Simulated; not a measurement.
**V2O5: Field gradients at the nuclei**

The cell is a diffraction structure from the COD whose atoms were relaxed with PBE, the cell held.

Space group Pmmn:1 (No. 59); a = 3.5640, b = 11.5120, c = 4.3680 Å.

```
site  Wyckoff  site symmetry       x       y       z
   V       4e            m..  0.0000  0.8515  0.1133
  O5       4e            m..  0.0000  0.8550  0.4759
  O9       4e            m..  0.0000  0.6809  0.9947
 O13       2a            mm2  0.0000  0.0000  0.0017
```

One atom of each set is listed.

All values are calculated (DFT, LDA, plane waves and PAW, scalar-relativistic, 420 eV cutoff, Γ-centred 7×2×6 k-points, Fermi–Dirac smearing 0.02 eV), not measured.

Conventions: |V_zz| ≥ |V_yy| ≥ |V_xx|, η = (V_xx − V_yy)/V_zz, C_Q = eQV_zz/h. ν_Q = 3|C_Q|/[2I(2I − 1)].

⁵¹V: I = 7/2, Q = -52.00 mb; ¹⁷O: I = 5/2, Q = -25.58 mb. Nuclear quadrupole moments: year-2017 set (Pyykkö).

(1) What field gradients does the calculation give at each kind of site?

Answers

(1) 

| site | atoms | first shell | C_Q (MHz) | η | ν_Q (MHz) |
| --- | --- | --- | --- | --- | --- |
| V | 4 | 5 O at 1.58–2.03 Å | 1.37 | 0.30 | 0.098 |
| O5 | 4 | 1 V at 1.58 Å | 0.990 | 0.53 | 0.149 |
| O9 | 4 | 3 V at 1.88–2.03 Å | 2.97 | 0.67 | 0.445 |
| O13 | 2 | 2 V at 1.78 Å, angle 148° | 3.60 | 0.13 | 0.540 |

At O5 V_zz points along its bond to V (within 11°). At O13 V_zz points along the bisector of its two bonds (within 1°).

At this cell the LDA pressure is -7 GPa, so with LDA the cell would shrink if it were relaxed. The largest force is 0.7 eV/Å, so the atoms aren't at the calculated equilibrium and relaxing them would move these values.

The run behind this (14 atoms in its input) took 11 s on 4 threads of Intel Xeon Platinum 8259CL (Skylake/Cascade Lake), with a peak memory of 0.83 GiB. Command: `dft run input.yaml --threads 4 --pin off --max-ram 8192MiB --backend cpu --events-out ev --progress --plain --runs-dir out`. The host was shared, so the time is rough. The program was a development build.
